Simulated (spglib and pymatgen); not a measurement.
**K$_{2}$PdF$_{6}$: one structure**

A powder of K2PdF6 is trigonal.

Simulated powder pattern, Cu Kα, λ = 1.54184 Å (kinematic, ideal powder, no thermal factors, no anomalous dispersion; the 18 strongest lines at most, above 1 %, up to 2θ = 90°):

```
2θ (°)  I/Imax (%)
------  ----------
17.99           66
19.29           27
26.50          100
31.43           45
37.14           19
41.57           71
43.40           27
48.88          7.8
53.03           26
54.56           30
55.96          8.1
64.34           17
65.61           17
69.63          9.9
72.06           10
72.59          8.7
80.72          7.5
81.98          7.9
```

**Question.** Assign Miller indices and find the cell.

**Answer.** Centring P, a = 5.6920 Å, b = 5.6920 Å, c = 4.6017 Å, α = 90.00°, β = 90.00°, γ = 120.00°. Lines: 17.99° (1 0 -1 0), 19.29° (0001), 26.50° (1 0 -1 1)+(0 1 -1 1), 31.43° (1 1 -2 0), 37.14° (1 1 -2 1), 41.57° (0 2 -2 1)+(2 0 -2 1), 43.40° (0 1 -1 2)+(1 0 -1 2), 48.88° (2 1 -3 0), 53.03° (2 1 -3 1)+(1 2 -3 1), 54.56° (2 0 -2 2)+(0 2 -2 2), 55.96° (3 0 -3 0), 64.34° (1 2 -3 2)+(2 1 -3 2), 65.61° (2 2 -4 0), 69.63° (1 1 -2 3), 72.06° (1 3 -4 1)+(3 1 -4 1), 72.59° (2 0 -2 3)+(0 2 -2 3), 80.72° (4 0 -4 1)+(0 4 -4 1), 81.98° (3 1 -4 2)+(1 3 -4 2). The structure behind the pattern has space group P-3m1 (No. 164); the lines alone need not fix it.

Coordinates from mp-7979 of the Materials Project (computed, not measured). By spglib and pymatgen, symprec 0.01 Å.
